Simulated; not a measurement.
CuCl (zinc blende, space group No. 216), plane-wave PAW r²SCAN: ε∞ = 4.50, cell volume 38.44 Å³. Infrared-active transverse modes:

| ω_TO (cm⁻¹) | oscillator strength S_xx (e²/amu) |
|---|---|
| 155.9 | 0.04658 |

Compute the static dielectric constant.

Each mode adds (4.921e7/V) S/ω²: 2.45. So ε0 = 6.95.

What LO frequency does the Lyddane–Sachs–Teller relation give?

ω_LO = ω_TO √(ε0/ε∞) = 194 cm⁻¹.

Space group F-43m (zinc blende). The r²SCAN relaxation kept the symmetry of its start; phonons on a q-mesh show no instability. The run is not spin-polarised.

Potentials: the later of the program's two PAW sets.
